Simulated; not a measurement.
Formation energies in the O–Te system, lowest calculated structure of each composition. Level of theory: PBEsol (plane waves to 420 eV, PAW, scalar-relativistic). Element references, the lowest calculated here: O (C2/m, ferromagnetic, forced by one molecule a cell; α-O2 is antiferromagnetic), Te (P3₁21); gases are represented by their molecular solids.

```json
[
 {"phase": "O", "x(Te)": "0.000", "space group": "C2/m", "E_f (eV/atom)": "0.00"},
 {"phase": "TeO2", "x(Te)": "0.333", "space group": "P4₁2₁2", "E_f (eV/atom)": "-1.06"},
 {"phase": "TeO", "x(Te)": "0.500", "space group": "F-43m", "E_f (eV/atom)": "0.24"},
 {"phase": "Te2O", "x(Te)": "0.667", "space group": "Fm-3m", "E_f (eV/atom)": "0.32"},
 {"phase": "Te", "x(Te)": "1.000", "space group": "P3₁21", "E_f (eV/atom)": "0.00"}
]
```

Problem. Construct the convex hull: which compounds lie on it, and how far above it are the others?

Solution. For TeO, Te2O a lower structure may exist, so the energies are upper bounds and are not judged. On the hull: TeO2. TeO 1.03; Te2O 0.85 eV/atom above.

Hull of the energies calculated here, no anion corrections, zero temperature, no zero-point energy; an uncalculated phase could lie lower. Values are rounded to 0.01 eV/atom. Not shown to be the ambient phase of their composition (a lower form may be missing, and a cell relaxed within its start's symmetry can be a saddle point): TeO (F-43m), Te2O (Fm-3m). Spin-orbit coupling is missing from these energies, which matters for elements this heavy. The compounds carry no spin polarisation.
